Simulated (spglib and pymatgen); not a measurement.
This cell was written in a non-standard basis with a shifted origin.

```
Ti2N
1.0
   -4.33945     1.98543     1.28604
   -2.93606     3.73144     3.32592
   -2.34042     7.24885    -0.09455
N Ti
2 4
Direct
  0.95930   0.96369   0.10098
  0.95930   0.96369   0.60098
  0.66229   0.26070   0.80397
  0.66229   0.66668   0.89799
  0.25631   0.26070   0.30397
  0.25631   0.66668   0.39799
```

**Question.** Reduce this cell to its standard setting and name the space group.

**Answer.** Tetragonal, point group 4/mmm, Pearson symbol tP6, anti-rutile structure; the primitive cell holds 6 atoms. Sites, in one of the equivalent choices of origin:

Space group P4₂/mnm (No. 136); a = 4.9423 Å, b = 4.9423 Å, c = 3.0297 Å, α = 90.00°, β = 90.00°, γ = 90.00°

```json
[
 {"atom": "Ti", "site": "4f", "symmetry": "m.2m", "x": "0.2970", "y": "0.2970", "z": "0.0000"},
 {"atom": "N", "site": "2a", "symmetry": "m.mm", "x": "0.0000", "y": "0.0000", "z": "0.0000"}
]
```

The structure is the DFT-relaxed one (GGA, GGA+U or r2SCAN) of Materials Project entry mp-8282. Worked out with spglib and pymatgen to 0.01 Å.
